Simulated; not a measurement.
## How far is this Co3Sn2 from the hull?

Theory: DFT PBE, scalar-relativistic, plane waves, PAW. All cells share a 420 eV cutoff and Γ-centred k meshes spaced at most about 0.3 Å⁻¹ (about 0.25 or finer for metals, 2π included). Spin is collinear in cells that carry moments; the others ran without spin or lost their moments.

Formation energies are uncorrected and refer to the elements' standard structures at the same level. The references include grey tin.

These are static total energies at zero pressure. The magnetic state reached may not be the lowest.

The competitors are the elements and 6 reference phases of this chemical system (from databases or known types: Co2Sn, Co3Sn, Co3Sn2, CoSn, CoSn2, CoSn3), relaxed at the same level; other known phases may be missing.

The candidate was reached from: random cell.

```yaml
crystal:
  lattice:
    - [3.46442, -3.02490, 0.00000]
    - [3.46442, 3.02490, 0.00000]
    - [-1.83860, 0.00000, 3.81937]
  atoms:
    - { symbol: Sn, position: [0.50000, 0.00000, 0.50000] }
    - { symbol: Sn, position: [0.00000, 0.50000, 0.50000] }
    - { symbol: Co, position: [0.11328, 0.11328, 0.85675] }
    - { symbol: Co, position: [0.88672, 0.88672, 0.14325] }
    - { symbol: Co, position: [0.50000, 0.50000, 0.00000] }
```

Problem. Where does it stand against these competitors?

Solution. Not stable. Its formation energy is 0.340 eV/atom. The lowest competing mixture at this composition is this:

```
phase       space group             source  share of atoms  ΔE_f (eV/atom)
   Co                 -            element          0.2000         -0.0005
 CoSn  P6/mmm (No. 191)  Materials Project          0.8000          -0.087
```

The lowest database cell of Co (-0.0005) lies slightly below the reference, hence the non-zero entry.

The mixture lies at -0.070 eV/atom, and the candidate lies 0.41 eV/atom above it. The candidate matches no cell in the subsets of the Crystallography Open Database and the Materials Project at hand. The margin is far too high for a likely synthesis. It carries parallel moments up to 1.1 μB.
